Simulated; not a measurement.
WC:
```
WC
1.0
    0.00000     2.17280     2.17280
    2.17280     0.00000     2.17280
    2.17280     2.17280     0.00000
W C
1 1
Direct
  0.00000   0.00000   0.00000
  0.50000   0.50000   0.50000
```

This is the PBEsol-relaxed structure.

Q: All from PBEsol in a plane-wave PAW code, unless another level is named. Estimate the Young's modulus.

A: 470 GPa.

Q: What about the highest zone-centre frequency?

A: 416 cm⁻¹.

Q: Next, the elastic constants (relaxed ions, GPa)?

A: C11 = 808, C12 = 182, C44 = 123.

Space group Fm-3m (rock salt). The workflow started from a Materials Project entry (that database holds measured and hypothetical structures alike); the Crystallography Open Database copy checked does not list it. It is not the phase usual at ambient conditions (space group No. 187). Symmetry was held in the PBEsol relaxation; whether a distortion lowers the energy is not shown. The run is not spin-polarised. Its formation energy is positive at this level, so the cell may be metastable or incomplete. As this level gives no gap, shear constants depend on the k-mesh and smearing (Fermi–Dirac, 0.1 eV here). As this level gives no gap, phonon frequencies hold no LO–TO term and depend on the k-mesh and smearing (Fermi–Dirac, 0.1 eV here). Scalar-relativistic: spin–orbit coupling is off unless named, which matters more the heavier the elements.

Potentials: the earlier of the program's two PAW sets. The files were generated under PBE; for other functionals the program regenerates the frozen cores, and for LDA and PBEsol the local potential too.
